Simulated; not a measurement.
Task: Li₃In₂ in space group R-3m (No. 166; Li on 6c, Li on 3a, In on 6c) is relaxed with PBE in a plane-wave PAW code. What lattice parameters of the conventional cell result?

Result: a = 4.771 Å, c = 14.660 Å.

Task: Give the free coordinates with the occupied sites.

Result: In one choice of origin and axes:

```
atom  site  symmetry       x       y       z
----  ----  --------  ------  ------  ------
Li      6c        3m  0.0000  0.0000  0.4044
Li      3a       -3m  0.0000  0.0000  0.0000
In      6c        3m  0.0000  0.0000  0.2084
```

The workflow started from a Materials Project entry (that database holds measured and hypothetical structures alike); the Crystallography Open Database files this formula in space group No. 166, but the cells were not matched. Whether it is the stable phase at ambient conditions was not checked. Symmetry was held in the PBE relaxation; whether a distortion lowers the energy is not shown. Axis ratios of metals converge slowly with the k-mesh, so a and c are less sure than the volume.

Potentials: the later of the program's two PAW sets.
